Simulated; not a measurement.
## MoS2 with an S vacancy: field gradients at two levels of theory

Cell: a supercell of MoS2 (space group P6_3/mmc) built from an entry of the Crystallography Open Database (COD), with the ions relaxed around the defect (PBE).

Space group P3m1 (No. 156); a = 9.5070, c = 12.3240 Å, γ = 120.00°.

| site | Wyckoff | site symmetry | x | y | z |
| --- | --- | --- | --- | --- | --- |
| Mo1 | 1a | 3m. | 0.0000 | 0.0000 | 0.2492 |
| Mo2 | 6e | 1 | 0.0000 | 0.3333 | 0.2493 |
| Mo6 | 1b | 3m. | 0.3333 | 0.6667 | 0.2494 |
| Mo8 | 1c | 3m. | 0.6667 | 0.3333 | 0.2497 |
| Mo10 | 3d | .m. | 0.1089 | 0.8911 | 0.7532 |
| Mo12 | 3d | .m. | 0.1110 | 0.5555 | 0.7481 |
| Mo14 | 3d | .m. | 0.4414 | 0.2207 | 0.7511 |
| S19 | 6e | 1 | 0.9994 | 0.3261 | 0.6244 |
| S23 | 1b | 3m. | 0.3333 | 0.6667 | 0.6217 |
| S25 | 1c | 3m. | 0.6667 | 0.3333 | 0.6257 |
| S27 | 3d | .m. | 0.1110 | 0.8890 | 0.1232 |
| S29 | 3d | .m. | 0.1112 | 0.5556 | 0.1233 |
| S31 | 3d | .m. | 0.4446 | 0.2223 | 0.1234 |
| S36 | 1a | 3m. | 0.0000 | 0.0000 | 0.8785 |
| S37 | 6e | 1 | 0.0031 | 0.3345 | 0.8769 |
| S41 | 1b | 3m. | 0.3333 | 0.6667 | 0.8733 |
| S43 | 1c | 3m. | 0.6667 | 0.3333 | 0.8761 |
| S45 | 3d | .m. | 0.1111 | 0.8889 | 0.3758 |
| S47 | 3d | .m. | 0.1111 | 0.5555 | 0.3758 |
| S49 | 3d | .m. | 0.4441 | 0.2221 | 0.3759 |

One atom of each set is listed.

First run. The numbers come from a DFT calculation (PBE, plane waves and PAW, scalar-relativistic, 420 eV cutoff, Γ-centred 3×3×2 k-points, Fermi–Dirac smearing 0.01 eV, cell charge +2).

```json
{"site": "Mo2", "V_zz (10²¹ V/m²)": "-6.82", "η": "0.01"}
{"site": "Mo8", "V_zz (10²¹ V/m²)": "-6.69", "η": "0.00"}
{"site": "Mo10", "V_zz (10²¹ V/m²)": "-10.65", "η": "0.43"}
{"site": "Mo12", "V_zz (10²¹ V/m²)": "-6.05", "η": "0.10"}
{"site": "Mo14", "V_zz (10²¹ V/m²)": "-7.70", "η": "0.03"}
{"site": "S19", "V_zz (10²¹ V/m²)": "-4.04", "η": "0.48"}
{"site": "S25", "V_zz (10²¹ V/m²)": "-5.70", "η": "0.00"}
{"site": "S27", "V_zz (10²¹ V/m²)": "-4.47", "η": "0.00"}
{"site": "S29", "V_zz (10²¹ V/m²)": "-4.57", "η": "0.00"}
{"site": "S31", "V_zz (10²¹ V/m²)": "-4.54", "η": "0.02"}
{"site": "S36", "V_zz (10²¹ V/m²)": "-3.68", "η": "0.00"}
{"site": "S37", "V_zz (10²¹ V/m²)": "-5.20", "η": "0.40"}
{"site": "S41", "V_zz (10²¹ V/m²)": "-4.85", "η": "0.00"}
{"site": "S43", "V_zz (10²¹ V/m²)": "-4.70", "η": "0.00"}
```

Second run. The same atoms and settings, except that the functional is r2SCAN and the cutoff is 500 eV.

(1) Given the first result, estimate the second.

Answers

(1) 

```csv
site,V_zz,η,change of V_zz
Mo2,-6.88,0.01,-0.06
Mo8,-6.77,0.00,-0.08
Mo10,-10.91,0.43,-0.26
Mo12,-6.03,0.10,+0.02
Mo14,-7.73,0.02,-0.03
S19,-4.06,0.44,-0.02
S25,-5.79,0.00,-0.09
S27,-4.57,0.00,-0.10
S29,-4.65,0.00,-0.08
S31,-4.65,0.02,-0.11
S36,-3.82,0.00,-0.14
S37,-5.31,0.40,-0.11
S41,-5.03,0.00,-0.18
S43,-4.81,0.00,-0.11
```

The largest change of V_zz is on Mo10, from -10.65 to -10.91. In per cent, |V_zz| changes by 0 to +2 on Mo, 0 to +4 on S (all sites that start above 2). The table leaves out 6 of the 20 sites, with |V_zz| up to 6.84; their tensors move by 0.06 at most along any direction. The statements above cover all sites.

The run isn't spin-polarised, and a state with spin may lie lower. The defect repeats with the cell of 53 atoms, so it feels its images: sites between two images don't show the values beside a lone defect, and zeros or small values of η there can come from the images' arrangement. Mo and S carry a gradient in the pure host already, so the values there aren't the defect's effect alone. The relaxation keeps the symmetry of the vacancy's site, so distortions that break it, Jahn–Teller ones too, aren't explored. A uniform background compensates the cell's charge. The defect cell has no gap above 0.1 eV on its mesh, so the values can hang on the smearing and the k-mesh. Without spin–orbit coupling (the program notes it for Mo) the gradients can shift by some per cent, and by up to a factor of two, as the program warns.

Time and hardware: of two timed runs behind this (inputs of 53 atoms), the shorter took 60 s of wall time and the longer 1.8 min, on 4 threads of AMD EPYC 9B45 (Zen 5). Launch command: `dft run input.yaml --threads 4 --pin off --max-ram 8192MiB --backend cpu --events-out ev --progress --plain --runs-dir out`. The machines were shared, so the times are rough. The program was a development build.
